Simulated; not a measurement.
TiH in space group P4_2/mmc (No. 131; Ti on 2c, H on 2e), PBE (plane waves, PAW), all energies at zero smearing, with the estimated change up to a 700 eV cutoff added, with one set of potentials and settings (totals compare only within such a set). Cell of 4 atoms (2 Ti, 2 H): -5032.576 eV.

| element | reference phase | E (eV/atom) |
|---|---|---|
| Ti | P6/mmm, 3 atoms in the cell | -2499.6739 |
| H | Cmce, 4 atoms in the cell | -15.8838 |

Formation energy per atom, worked out: (-5032.576 − 2×(-2499.6739) − 2×(-15.8838))/4 = -0.365 eV/atom (-35 kJ per mol of atoms), at 0 K, without zero-point energy or fitted corrections.

The workflow started from a Materials Project entry (that database holds measured and hypothetical structures alike); the Crystallography Open Database copy checked does not list it. Whether it is the stable phase at ambient conditions was not checked. The PBE relaxation kept the symmetry of its start; its stability against distortions is not shown here. The run is not spin-polarised. The references are the lowest solids computed at this level, not always the standard phases (solids in place of the gases).

Potentials: the later of the program's two PAW sets.
